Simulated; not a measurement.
TaW:
```
CELL_PARAMETERS angstrom
      1.31134    -5.48409     0.00000
      1.31134     5.48409     0.00000
      0.00000     0.00000     4.71939
ATOMIC_POSITIONS crystal
  Ta 0.67769 0.32231 0.25000
  W  0.93253 0.06747 0.25000
  Ta 0.32231 0.67769 0.75000
  W  0.06747 0.93253 0.75000
```

Relaxed with PBEsol. Special points in fractions of this cell's reciprocal vectors: Γ (0.000, 0.000, 0.000); Y (-0.500, 0.500, 0.000); C0 (-0.264, 0.736, 0.000); Σ0 (0.264, 0.264, 0.000); Z (0.000, 0.000, 0.500); A0 (0.264, 0.264, 0.500); E0 (-0.264, 0.736, 0.500); T (-0.500, 0.500, 0.500); S (0.000, 0.500, 0.000); R (0.000, 0.500, 0.500).

### Question
List the band energies nearest the Fermi level at these points for the unnamed program at the PBEsol level (PAW).

### Answer
In eV from the Fermi level; about four levels below and three above (degenerate sets whole), none deeper than 8.9 eV; points with the same levels are listed once.

```json
[
 {"k": "Γ", "below": "-2.30 -1.91 -1.15 -1.11", "above": "0.31 0.55 0.72"},
 {"k": "Y", "below": "-1.41 -1.06 -0.83 -0.68", "above": "1.56 1.77 2.18"},
 {"k": "C0", "below": "-2.61 -2.27 -1.27 -0.17", "above": "0.09 0.93 0.94"},
 {"k": "Z", "below": "-2.03 -2.03 -1.15 -1.15", "above": "0.62 0.62 2.19 2.19"},
 {"k": "A0", "below": "-1.50 -1.50 -0.82 -0.82", "above": "0.47 0.47 1.02 1.02"},
 {"k": "T", "below": "-1.50 -1.50 -0.91 -0.91", "above": "1.62 1.62 3.30 3.30"},
 {"k": "S", "below": "-3.25 -3.08 -1.48 -1.28", "above": "0.12 0.12 0.52"},
 {"k": "R", "below": "-1.81 -1.81 -0.76 -0.76", "above": "0.77 0.77 1.18 1.18"}
]
```

Space group Cmcm. The start of the workflow was typed in or built on a structure type; neither database checked (COD, Materials Project) lists it. Its standing as an ambient phase is unchecked. Symmetry was held in the PBEsol relaxation; its stability against distortions is not shown here. No spin polarisation was allowed. Its formation energy is positive at this level, so the cell may be metastable or incomplete. Spin–orbit coupling is left out wherever it is not named.

Potentials: the earlier of the program's two PAW sets. The files were generated under PBE; for other functionals the program regenerates the frozen cores, and for LDA and PBEsol the local potential too.
